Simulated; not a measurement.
Question: Each is relaxed and computed with DFT-r²SCAN with PAW potentials. Which is the only one with a gap?
(A) GeW, rock salt
(B) SiW, rock salt
(C) LuAs, rock salt
(D) AgCl, rock salt

Answer: D, AgCl, rock salt. AgCl: gap 1.48 eV (indirect); GeW: metal; SiW: metal; LuAs: metal. Constructed cells (a structure type filled with these elements, in neither database checked): GeW, rock salt; SiW, rock salt. Standing as an ambient phase not checked: LuAs, rock salt. Unstable at this level: GeW, rock salt. All cells were relaxed under the symmetry of their starts (and spin orders); stability against distortions was not tested throughout. Rows with no word on spin ran without spin polarisation. Scalar-relativistic: spin–orbit coupling is off unless named, which matters more the heavier the elements.

Potentials: the later of the program's two PAW sets.
